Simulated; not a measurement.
An input:

Input:
```yaml
crystal:
  lattice:
    - [0.0, 1.805, 1.805]
    - [1.805, 0.0, 1.805]
    - [1.805, 1.805, 0.0]
  atoms:
    - { symbol: Cu, position: [0.0, 0.0, 0.0] }
kpoints:
  mp_grid: { grid: [16, 16, 16] }
basis: { xc_grid: 2 }
hamiltonian:
  xc: lda
  pseudopotentials: { kind: paw }
scf:
  occupations: { method: gaussian, width: 0.1 }
relax:
  f_tol: 0.02
  max_steps: 150
  cell: {}
output: { eigenvalues: true }
```

Q: How many symmetry operations and irreducible k-points will the run report?

A: 48 operations, 145 of 4096 k-points.

Q: With a cutoff of 420 eV, how many plane waves at Γ in the starting cell, before it relaxes?

A: 259.

It took around 13 core-seconds (rough) on shared server cores.

Space group Fm-3m (fcc (Cu type)). Symmetry was held in the LDA relaxation. No spin polarisation was allowed.

Potentials: the later of the program's two PAW sets.

The program is a plane-wave DFT code.
